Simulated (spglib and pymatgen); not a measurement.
# SnS2 in P6₃mc

Space group P6₃mc (No. 186); a = 3.6758 Å, b = 3.6758 Å, c = 12.3390 Å, α = 90.00°, β = 90.00°, γ = 120.00°

```
atom  site  symmetry       x       y       z
----  ----  --------  ------  ------  ------
Sn      2b       3m.  0.6667  0.3333  0.1250
S       2b       3m.  0.3333  0.6667  0.2434
S       2a       3m.  0.0000  0.0000  0.0066
```

**Question.** Expand the sites to the full conventional cell.

**Answer.** 6 atoms, in fractional coordinates:

```csv
atom,x,y,z
Sn,0.3333,0.6667,0.6250
Sn,0.6667,0.3333,0.1250
S,0.3333,0.6667,0.2434
S,0.6667,0.3333,0.7434
S,0.0000,0.0000,0.0066
S,0.0000,0.0000,0.5066
```

Structure: Materials Project mp-9984, relaxed with DFT. Analysis: spglib and pymatgen, 0.01 Å.
